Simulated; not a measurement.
Here is the system:

CaTiO3:
```cif
data_Ca6O18Ti6
_chemical_formula_sum 'Ca6 Ti6 O18'
_space_group_name_H-M_alt 'R3c :H'
_space_group_IT_number 161
_space_group_name_Hall 'R 3 -2"c'
_cell_length_a 5.39949
_cell_length_b 5.39949
_cell_length_c 13.32819
_cell_angle_alpha 90.000
_cell_angle_beta 90.000
_cell_angle_gamma 120.000
loop_
_atom_site_label
_atom_site_type_symbol
_atom_site_symmetry_multiplicity
_atom_site_Wyckoff_symbol
_atom_site_fract_x
_atom_site_fract_y
_atom_site_fract_z
_atom_site_occupancy
Ca1 Ca 6 a 0.00000 0.00000 0.27614 1
Ti1 Ti 6 a 0.00000 0.00000 0.01619 1
O1 O 18 b 0.09689 0.33749 0.08599 1
```
(The calculation used a cell of 10 atoms; values per cell refer to that cell.)

This is the PBEsol-relaxed structure.

### Question
All from DFT-PBEsol with PAW potentials, unless another level is named. Estimate the static dielectric constant ε0 (ions relaxed, cell fixed).

### Answer
58.4 (xx = yy), 41.9 (zz).

### Question
And the Born charges (a third of the trace)?

### Answer
Ca +2.49, Ti +6.28, O -2.92 e.

### Question
And the electronic dielectric constant ε∞ (DFPT)?

### Answer
5.92 (xx = yy), 5.48 (zz).

The start of the workflow was typed in or built on a structure type; neither database checked (COD, Materials Project) lists it. COD files the formula under space group No. 11, 62, 65, 140, 221. Its standing as an ambient phase is unchecked. The cell was relaxed with PBEsol under the symmetry of its start; whether a distortion lowers the energy is not shown. The workflow began spin-polarised and lost its moments.

Potentials: the earlier of the program's two PAW sets. The files were generated under PBE; for other functionals the program regenerates the frozen cores, and for LDA and PBEsol the local potential too.
